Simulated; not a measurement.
Consider the following.

SrCu2As2:
```cif
data_As4Cu4Sr2
_chemical_formula_sum 'Sr2 Cu4 As4'
_space_group_name_H-M_alt 'I4/mmm'
_space_group_IT_number 139
_space_group_name_Hall '-I 4 2'
_cell_length_a 4.20132
_cell_length_b 4.20132
_cell_length_c 11.01223
_cell_angle_alpha 90.000
_cell_angle_beta 90.000
_cell_angle_gamma 90.000
loop_
_atom_site_label
_atom_site_type_symbol
_atom_site_symmetry_multiplicity
_atom_site_Wyckoff_symbol
_atom_site_fract_x
_atom_site_fract_y
_atom_site_fract_z
_atom_site_occupancy
Sr1 Sr 2 a 0.00000 0.00000 0.00000 1
Cu1 Cu 4 d 0.00000 0.50000 0.25000 1
As1 As 4 e 0.00000 0.00000 0.37079 1
```
(The calculation used a cell of 5 atoms; values per cell refer to that cell.)

This is the PBE-relaxed structure.

### Question
All from the unnamed program at the PBE level (PAW), unless another level is named. Predict the bulk modulus (Birch–Murnaghan fit).

### Answer
65.2 GPa.

### Question
Give the highest zone-centre frequency.

### Answer
182 cm⁻¹.

The first step of the workflow began from a Materials Project structure, measured or hypothetical; the Crystallography Open Database copy checked does not list it. Its standing as an ambient phase is unchecked. The PBE relaxation kept the symmetry of its start; of distortions, only those at the zone centre were tested, and some modes there are weakly imaginary. No spin polarisation was allowed. As this level gives no gap, phonon frequencies hold no LO–TO term and depend on the k-mesh and smearing (Fermi–Dirac, 0.1 eV here).

Potentials: the later of the program's two PAW sets.
